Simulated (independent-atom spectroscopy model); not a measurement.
## Angle-resolved photoemission from 3.5 nm Si on MgO

Model calculation of the angle-resolved photoelectron peak ratio of a uniform film on a substrate, with effective attenuation lengths from TPP-2M inelastic mean free paths (nominal band gaps) corrected for elastic scattering by the single-scattering albedo, Dirac-Hartree-Slater cross sections, magic-angle geometry in the dipole approximation. Angles are from the surface normal. Film Si (2.14 g/cm³) on MgO (3.58 g/cm³), photon energy 1253.6 eV, peaks Si 2s (film) and O 1s (substrate).

Attenuation lengths: 2.39 nm for the film peak in the film, 1.67 nm for the substrate peak in the film and 1.59 nm in the substrate.

The ratio is R = R∞·[1 − exp(−d/(L_f cos θ))]/exp(−d/(L_s cos θ)), with L_f and L_s the first two lengths and R∞ = 0.3892 the ratio of the bulk signals, which holds the third.

```
emission angle (°)  film/substrate ratio
                 0                  2.42
                10                  2.52
                20                  2.85
                30                  3.56
                40                  5.09
                45                  6.56
                50                  9.06
                55                  13.8
```
